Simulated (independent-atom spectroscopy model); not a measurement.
# Ion backscattering of MnCO₃

Material: MnCO₃, density 3.711 g/cm³ (from a cell in the Crystallography Open Database). Calculated for a thin film: kinematic factor at the mean atomic weight, Rutherford cross section in the laboratory frame with L'Ecuyer screening, area = atoms × cross section. Energy loss, isotope splitting and nuclear resonances are left out, resolution is ideal, and atoms about as light as the ion give no peak.

Conditions: 0.1 MeV ¹H ions, scattering angle 170°.

| energy (keV) | assignment | relative intensity | kinematic factor | cross section (b/sr) |
| --- | --- | --- | --- | --- |
| 71.6 | C | 5.9 | 0.7163 | 4.64 |
| 77.9 | O | 31.4 | 0.7786 | 8.29 |
| 93.0 | Mn | 100.0 | 0.9298 | 79.2 |

Question: How do the shares of the listed intensity compare with the atomic fractions?

Answer: Mn: 72.9 % of the intensity, 20.0 % of the atoms; O: 22.9 % of the intensity, 60.0 % of the atoms; C: 4.3 % of the intensity, 20.0 % of the atoms. The Rutherford cross section grows roughly as Z².
